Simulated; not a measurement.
**Structure search for In₂SiS**

The calculation used DFT PBE, scalar-relativistic, plane waves, PAW. Settings: cutoff 420 eV, Γ-centred meshes spaced at most about 0.3 Å⁻¹, and about 0.25 Å⁻¹ or finer for metals (2π included), Gaussian smearing. No spin polarisation.

The zero of energy is the elements' standard structures at the same level; no fitted shifts are applied.

These are static total energies at zero pressure. Only the structures computed here compete, so a lower one can exist. The zero gap of R-3m may come from the functional, which often closes small gaps. The reference form of S is held partly by dispersion forces, which this level lacks.

Invented guesses were relaxed alike, and ends that match in structure were merged. ΔE counts from the first row. Coordination counts S or Si atoms around In (for each partner element, those within 1.25 times its shortest distance or 1.15 times the sum of covalent radii, where it is the nearest in units of that sum or under 1.3; a plus sign parts groups by distance over the sum of covalent radii; the shortest distance is added where it exceeds 1.18 times the sum of covalent radii; a slash parts the counts of unlike sites). The ends were matched against large subsets of the Crystallography Open Database and the Materials Project, so a missing match doesn't prove that a structure is unreported.

| # | reached from | type and space group | atoms | Å³/atom | coordination | ΔE (meV/atom) | gap on mesh (eV) | in databases |
| --- | --- | --- | --- | --- | --- | --- | --- | --- |
| 1 | a relaxed cell, shaken at random and relaxed again | P4/mmm (No. 123) | 4 | 22.4 | In 6 | 0 | 0.00 | no match |
| 2 | random cell | P-6m2 (No. 187) | 4 | 22.7 | In 6 | 131 | 0.00 | no match |
| 3 | CaCuO2 type (P4/mmm) | P4/mmm (No. 123) | 4 | 22.9 | In 2+4 | 196 | 0.00 | no match |
| 4 | CrCoPt2 type (P4/mmm) | P4/mmm (No. 123) | 4 | 21.3 | In 8 from 3.0 Å | 234 | 0.00 | no match |
| 5 | CdCN2 type (R-3m) | R-3m (No. 166) | 4 | 28.8 | In 1+3 | 259 | 0.00 | no match |
| 6 | random cell | P6/mmm (No. 191) | 4 | 27.8 | In 3 from 3.0 Å | 288 | 0.00 | no match |
| 7 | random cell | P-6m2 (No. 187) | 4 | 27.2 | In 2/6 from 3.9 Å | 488 | 0.00 | no match |

The lowest: Space group P4/mmm (No. 123), tetragonal, a = 3.999 Å, c = 5.595 Å. Around In on its first site lie 2 S at 2.80 Å and 4 Si at 2.83 Å; around In on its second site lie 2 Si at 2.80 Å and 4 S at 2.83 Å; Si has 6 In at 2.80–2.83 Å; S has 6 In at 2.80–2.83 Å. Its energy over the elements is −0.04 eV/atom. It lies below the elements, which doesn't yet make it stable against other compounds or structures. An observed structure of this formula, if there is one, may be missing.

```yaml
crystal:
  lattice:
    - [3.99885, 0.00000, 0.00000]
    - [0.00000, 3.99885, 0.00000]
    - [0.00000, 0.00000, 5.59533]
  atoms:
    - { symbol: In, position: [0.50000, 0.50000, 0.00000] }
    - { symbol: In, position: [0.00000, 0.00000, 0.50000] }
    - { symbol: Si, position: [0.00000, 0.00000, 0.00000] }
    - { symbol: S, position: [0.50000, 0.50000, 0.50000] }
```

The second: Space group P-6m2 (No. 187), hexagonal, a = 3.737 Å, c = 7.500 Å. In has 3 S at 2.85 Å and 3 Si at 2.87 Å; Si has 6 In at 2.87 Å; around S lie 6 In at 2.85 Å. Counting S or Si atoms around In, the first and the second both have In 6. Shaken at random and relaxed again, row 3 falls into row 1, 196 meV/atom lower, so it is a saddle point or a shallow minimum. Cells without such a test can be saddle points. Some structure types and database cells were kept out of the candidates from the start, so a known form may be missing.
